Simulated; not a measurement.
## Computed properties of Mg₂H₆Os

Mg2H6Os:
```xyz
9
Lattice="0.0000 3.3092 3.3092 3.3092 0.0000 3.3092 3.3092 3.3092 0.0000" Properties=species:S:1:pos:R:3 pbc="T T T"
Mg     4.9638     4.9638     4.9638
Mg     1.6546     1.6546     1.6546
H      3.3092     3.3092     4.9265
H      3.3092     3.3092     1.6920
H      4.9265     3.3092     3.3092
H      1.6920     3.3092     3.3092
H      3.3092     4.9265     3.3092
H      3.3092     1.6920     3.3092
Os     0.0000     0.0000     0.0000
```

Space group Fm-3m (No. 225); conventional cell a = 6.618 Å, b = 6.618 Å, c = 6.618 Å, α = 90.00°, β = 90.00°, γ = 90.00°.

Method: the unnamed program at the PBEsol level (PAW). Geometry: relaxed at this level of theory. Other levels are named where they apply.

### Cell and energy

```
Item                                                                 Value
-----------------------------------------------------  -------------------
Volume per atom                                                    8.05 Å³
Density                                                         5.61 g/cm³
Formation energy from the elements (no fitted shifts)  -37 kJ/mol of atoms
```

### Electronic structure

```
Quantity                                                                                                                 Value
--------------------------------------------------------------  --------------------------------------------------------------
Band gap                                                                                 3.25 eV (smallest direct gap 3.26 eV)
Valence-band maximum                                                                                                      at W
Conduction-band minimum                                         on the Γ–X line, 83 % of the way from Γ (6 equivalent valleys)
Electron effective mass                                                                  0.53, 0.53, 2.4 mₑ (principal values)
Electron effective mass with spin–orbit coupling                                         0.55, 0.55, 2.2 mₑ (principal values)
Weight of the conduction-edge state by species (Voronoi cells)                                         H 59 %, Os 36 %, Mg 5 %
Hole effective mass with spin–orbit coupling                                                4.0, 4.0, 12 mₑ (principal values)
Weight of the valence-edge state by species (Voronoi cells)                                            Os 59 %, H 36 %, Mg 5 %
HSE06 gap on the PBEsol cell                                                                                           4.63 eV
Gap with spin–orbit coupling                                                                                           3.10 eV
```

### Mechanics

```
Quantity                                                                      Result
--------------------------------------------  --------------------------------------
Bulk modulus (Birch–Murnaghan fit)                                          82.4 GPa
Pressure derivative B′                                                           4.0
Elastic constants (relaxed ions, GPa)              C11 = 157, C12 = 45.2, C44 = 57.8
Mechanical stability                          stable (all eigenvalues of C positive)
Hill bulk and shear moduli                                         82.5 and 57.1 GPa
Young's modulus                                                              139 GPa
Poisson's ratio                                                                 0.22
Debye temperature from the elastic constants                                   524 K
```

### Dielectric response

```
Item                                                                              Value
--------------------------------------------------------  -----------------------------
Electronic dielectric constant ε∞ (DFPT)                                           5.26
Static dielectric constant ε0 (ions relaxed, cell fixed)                           16.6
Born charges (a third of the trace)                       Mg +2.14, H -0.08, Os -3.82 e
```

### Phonons

```
Property                                                                  Result
--------------------------------------------------  ----------------------------
Highest zone-centre frequency (without LO–TO term)                     2086 cm⁻¹
Zone-centre stability                                     no imaginary mode at Γ
Dynamical stability on the path                     stable (no imaginary branch)
Zero-point energy                                                 147.6 meV/atom
Vibrational entropy at 300 K                             12.8 J/(K·mol of atoms)
```

The first step of the workflow began from a Materials Project structure, measured or hypothetical; the Crystallography Open Database copy checked does not list it. Its standing as an ambient phase is unchecked. The cell was relaxed with PBEsol under the symmetry of its start. No spin polarisation was allowed. The references are the lowest solids computed at this level, not always the standard phases (solids in place of the gases). Scalar-relativistic: spin–orbit coupling is off unless named, which matters more the heavier the elements.

Potentials: the later of the program's two PAW sets.
